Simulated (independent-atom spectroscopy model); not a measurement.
Model calculation of the refractive index n = 1 − δ + i β from Henke atomic scattering factors, independent atoms; the tables cover 30 eV to 30 keV.

The intended calculation: Hf₂Se₃S₃, density 6.067 g/cm³, photon energy 6930.3 eV.

Problem. This was typed. What does the program do?

```yaml
formula: Hf2Se3S3
density: 6.067   # g/cm3
photon_energy: 6.9303   # eV
```

Solution. It refuses the input: photon energy outside the tables. The energy was typed in keV where eV is read. The sound input gives δ = 2.156e-05 and β = 1.531e-06.
